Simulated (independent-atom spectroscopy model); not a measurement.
**Electron backscattering and penetration of GdY₃Fe₄O₁₂**

Material: GdY₃Fe₄O₁₂, density 5.945 g/cm³ (from a DFT-relaxed cell). Simulated by single-scattering Monte Carlo in a thick homogeneous target (6000 tracks per energy, so values carry statistical noise): Dirac partial-wave elastic cross sections of free atoms and continuous slowing down by the Joy-Luo formula, without straggling or secondary electrons. Tracks are followed down to 3 % of the beam energy or 100 eV, whichever is larger.

Input settings:

```yaml
task: "sem"
elements: ["Gd", "Y", "Fe", "O"]
counts: [1, 3, 4, 12]
density: 5.945   # g/cm^3
beam_energy: [7, 10, 30]   # keV
tilt: 45   # deg
```

Beam tilt 45° from the normal.

| beam (keV) | backscatter coefficient | mean exit energy / beam energy | depth holding 99 % of tracks (nm) | median deposition depth (nm) | radius holding 90 % of exits (nm) |
| --- | --- | --- | --- | --- | --- |
| 7 | 0.38 | 0.72 | 260 | 73 | 160 |
| 10 | 0.40 | 0.72 | 460 | 130 | 280 |
| 30 | 0.41 | 0.74 | 2800 | 820 | 1700 |

Run: 1.3 s of CPU time on 1 thread of Intel(R) Xeon(R) Processor @ 2.60GHz (shared host), peak memory 0.87 GiB.
